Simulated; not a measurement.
All numbers below come from DFT PBE, scalar-relativistic, plane waves, PAW. All cells share a 420 eV cutoff and Γ-centred k meshes spaced at most about 0.3 Å⁻¹ (2π included). No spin polarisation.

The zero of energy is the elements' standard structures at the same level; no fitted shifts are applied.

These are static total energies at zero pressure. These runs have no spin–orbit coupling, which can matter for Te. Kohn–Sham gaps at this level usually fall short of measured ones. The missing spin–orbit coupling can work the other way here. The reference forms of Se and Te are held partly by dispersion forces, which this level lacks.

The competitors are the elements and 9 reference phases of this chemical system (from databases or known types, among them Cd2TeSe, Cd4Te3Se, Cd4TeSe3, CdSe, CdSe2, CdTe, Te3Se, TeSe), relaxed at the same level; other known phases may be missing.

Task: Find a crystal containing Cd, Te and Se that lies within 0.1 eV/atom of the hull of database phases or under it, with a gap near 0.3 eV.

Result: Cd3Te2Se, space group P6_3mc (No. 186), at -0.503 eV/atom against the elements, with a gap of 0.26 eV on its mesh. Cd on its first site is surrounded by 1 Se at 2.69 Å and 3 Te at 2.84 Å; around Cd on its second site lie 4 Te at 2.84–2.86 Å; around Te on its first site lie 4 Cd at 2.84–2.86 Å; Se has 4 Cd at 2.69–2.75 Å; 2 more sites not described.

```xyz
12
Lattice="4.5801 0.0000 0.0000 -2.2900 3.9665 0.0000 0.0000 0.0000 22.4844" Properties=species:S:1:pos:R:3 pbc="T T T"
Cd    0.0000    2.6443    0.1471
Cd    0.0000    2.6443    7.5000
Cd    0.0000    2.6443   14.8434
Cd    2.2900    1.3221    3.6012
Cd    2.2900    1.3221   11.3893
Cd    2.2900    1.3221   18.7423
Te    0.0000    2.6443   10.3609
Te    0.0000    2.6443   17.7155
Te    2.2900    1.3221    6.4733
Te    2.2900    1.3221   21.6032
Se    0.0000    2.6443    2.8336
Se    2.2900    1.3221   14.0758
```

The lowest competing mixture:

```csv
phase,space group,source,share of atoms,ΔE_f (eV/atom)
CdSe,F-43m (No. 216),Materials Project,0.3333,-0.633
CdTe,F-43m (No. 216),COD,0.6667,-0.464
```

The candidate lies 17 meV/atom above it (18 meV/atom from unrounded values). The candidate matches no cell in the subsets of the Crystallography Open Database and the Materials Project at hand. Such a margin is small enough for a metastable phase. Whether it is a true minimum wasn't tested by phonons. Other answers may fit too; this one was computed.
